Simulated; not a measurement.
## Two states of MnSb

```
CELL_PARAMETERS angstrom
5.66626 2.83313 2.83313
2.83313 5.66626 2.83313
2.83313 2.83313 5.66626
ATOMIC_POSITIONS crystal
Mn 0.00000 0.00000 0.00000
Mn 0.50000 0.50000 0.50000
Sb 0.25000 0.25000 0.25000
Sb 0.75000 0.75000 0.75000
```

Single point with r2SCAN. Cutoff 500 eV, PAW datasets, 6×6×6 Γ-centred k mesh, fermi-dirac filling (width 0.042 eV).

State A: Mn1 up, Mn2 up (collinear spin). State B: Mn1 up, Mn2 down (collinear spin).

Problem. Which state is lower, and how do they differ?

Solution. State A is lower by 183.3 meV an atom at zero smearing; in free energy at this smearing B lies +182.2 meV an atom from A.

```csv
state,free energy (meV/atom),largest moment in a small sphere (μB),net moment (μB/cell),gap on mesh (eV),pressure (GPa),largest force (eV/Å)
A,0.0,4.16,8.04,metal,-1.1,0.00
B,182.2,4.04,0.00,metal,-0.8,0.00
```

Origin: a known structure type with other elements, at an estimated volume, so it need not be a known compound. Caveats: the k mesh is coarse if the cell is a metal.

Of two timed runs behind this (inputs of 4 atoms), the shorter took 56 s of wall time and the longer 74 s, on one thread (processor not recorded). The program was a development build.
